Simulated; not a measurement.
Formation energies at 0 K from PBE (plane waves, PAW), against the elements in the same set-up, with no fitted corrections:

```csv
phase,ΔH_f (eV/atom)
"Zr5Ge4, P4_12_12 (Pearson symbol tP36)",-0.858
"ZrGe2, Cmcm (Ge on 4c, Zr on 4c, Ge on 4c)",-0.609
```

**Question.** Is Zr3Ge, P4_2/n (Zr on 8g, Zr on 8g, Zr on 8g, Ge on 8g) stable against these phases and the elements? Estimate its formation energy too.

**Answer.** Its ΔH_f is -0.555 eV/atom. The lowest competing mixture is 0.56 Zr5Ge4 + 0.44 Zr (fractions of atoms) at -0.482 eV/atom, so it lies 73 meV/atom below it and is stable within this set. The full set behind this holds at least three quarters of the ordered compounds of these elements in the selection from the Crystallography Open Database that was checked; others could change the result.

Standing as an ambient phase not checked: Zr3Ge, P4_2/n (Zr on 8g, Zr on 8g, Zr on 8g, Ge on 8g); Zr5Ge4, P4_12_12 (Pearson symbol tP36); ZrGe2, Cmcm (Ge on 4c, Zr on 4c, Ge on 4c). All cells were relaxed under the symmetry of their starts (and spin orders); stability against distortions was not tested throughout. Rows with no word on spin ran without spin polarisation. Scalar-relativistic: spin–orbit coupling is off unless named, which matters more the heavier the elements.

Potentials: the later of the program's two PAW sets.

Formation energies count from the lowest solids of the elements computed at the same level, not from gases.
